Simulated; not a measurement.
# How the vibrations of Sn$_{2}$Pt change with volume

These are results of an electronic-structure code, DFT LDA, scalar-relativistic, plane waves, PAW, not measurements. Cutoff 420 eV, 12×12×12 k-points (Γ-centred), Fermi-Dirac smearing of 0.15 eV. No spin polarisation. Phonons by linear response, acoustic sum rule imposed.

Relaxed structure:
```
Sn Pt
1.0
     0.00000    3.20408    3.20408
     3.20408    0.00000    3.20408
     3.20408    3.20408    0.00000
Sn Pt
2 1
Direct
  0.25000 0.25000 0.25000
  0.75000 0.75000 0.75000
  0.00000 0.00000 0.00000
```

In a metal, frequencies depend on the k mesh and the smearing, soft modes most. Spin–orbit coupling is left out, which can shift energies with elements as heavy as these.

Cells at 0.98 and 1.02 times the equilibrium volume were relaxed in shape and atoms as far as symmetry leaves them free; γ = −d ln ν / d ln V, modes matched by rank.

(1) Give the optical frequencies at Γ (cm⁻¹) at the three volumes and the mode Grüneisen parameters.

(2) What pressures hold the two strained cells, and what bulk modulus follows?

Answers

(1)
| 0.98 V | V | 1.02 V | γ | degeneracy |
| --- | --- | --- | --- | --- |
| 141 | 134 | 127 | 2.52 | 3 |
| 151 | 145 | 139 | 2.12 | 3 |

(2) 2.41 GPa at 0.98 V and -2.13 GPa at 1.02 V, so B = −dP/d ln V ≈ 113 GPa.

Wall-clock times, where recorded: LDA single point (2 runs, 3 atoms), 5.5 to 5.8 s each; LDA cell relaxation (3 atoms), 26 s; LDA phonon run (3 runs), 76 to 85 s each. They ran on one thread of Arm Neoverse V2. Each time covers all that its run computed. The hosts were shared, and the program was a development build.
